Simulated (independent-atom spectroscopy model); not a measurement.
Simulated ion backscattering from a thin film (Rutherford cross sections with L'Ecuyer screening, mean atomic weights, no energy loss or resonances); ideal resolution, and atoms about as light as the ion give no peak. Conditions: 3 MeV ⁷Li ions, scattering angle 165°.

Q: Which composition gives this spectrum?

| energy (keV) | relative intensity |
| --- | --- |
| 653 | 17.6 |
| 1470 | 32.5 |
| 2314 | 100.0 |

In this model the signal per atom, relative to the largest, is 0.0293 for the peak at 653, 0.162 for the peak at 1470, 1.00 for the peak at 2314.

A. K₂PdF₄
B. KPdF₃
C. K₃PdF₆
D. K₂PdF₆

A: D. Assignments: 653 F, 1470 K, 2314 Pd. Intensity over signal per atom gives F 17.6/0.0293 ≈ 600, K 32.5/0.162 ≈ 200, Pd 100.0/1.00 ≈ 100, in the ratio 6 : 2 : 1.
